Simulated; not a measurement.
### Question
Free-standing sheets of Ge2H, diamond (111) sheet of 2 bilayers layer and MnGe2N4, MA2Z4 (octahedral core, outer Z over the far inner Z)-type layer are relaxed with DFT-PBE with PAW potentials. Aligned at the vacuum level, what band offsets and what type of junction result?

### Answer
Ge2H: VBM -4.64, CBM -4.05 eV; MnGe2N4: VBM -6.23, CBM -5.53 eV. Valence offset 1.59 eV (Ge2H higher), conduction offset 1.48 eV (MnGe2N4 lower): type III (broken gap).

Mismatch of the primitive lattice constants: 4.066 against 3.044 Å, 33.6 %.

Natural alignment of Kohn–Sham levels: no interface dipole, strain or quasiparticle shift.

Spin orders computed, not proven ground states: MnGe2N4, MA2Z4 (octahedral core, outer Z over the far inner Z)-type layer ferromagnetic. All cells were relaxed under the symmetry of their starts (and spin orders); stability against distortions was not tested throughout. Spin–orbit coupling is left out wherever it is not named. Constructed layers (a layer type filled with these elements): Ge2H, diamond (111) sheet of 2 bilayers layer; MnGe2N4, MA2Z4 (octahedral core, outer Z over the far inner Z)-type layer.

Potentials: the later of the program's two PAW sets.
